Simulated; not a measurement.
A starting guess for TiGe:

```yaml
crystal:
  lattice:
    - [0.00000, 2.81473, 2.81473]
    - [2.81473, 0.00000, 2.81473]
    - [2.81473, 2.81473, 0.00000]
  atoms:
    - { symbol: Ge, position: [0.00000, 0.00000, 0.00000] }
    - { symbol: Ti, position: [0.50000, 0.50000, 0.50000] }
```

Task: What pressure does the unnamed program at the PBE level (PAW) find here?

Result: -15.9 GPa.

Task: Cell and atoms are relaxed under the start's symmetry. What changes?

Result: The volume shrinks by 21.6 % and the energy changes by -295 meV/atom; space group Fm-3m. Structure at the end of this first relaxation, on a coarse k-mesh:
```yaml
crystal:
  lattice:
    - [0.00000, 2.59584, 2.59584]
    - [2.59584, 0.00000, 2.59584]
    - [2.59584, 2.59584, 0.00000]
  atoms:
    - { symbol: Ge, position: [0.00000, 0.00000, 0.00000] }
    - { symbol: Ti, position: [0.50000, 0.50000, 0.50000] }
```

A made-up cell: these elements were put on the sites of a structure type; neither database checked (COD, Materials Project) lists it. Whether it is the stable phase at ambient conditions was not checked. The PBE relaxation kept the symmetry of its start; whether a distortion lowers the energy is not shown. No spin polarisation was allowed.

Potentials: the later of the program's two PAW sets.
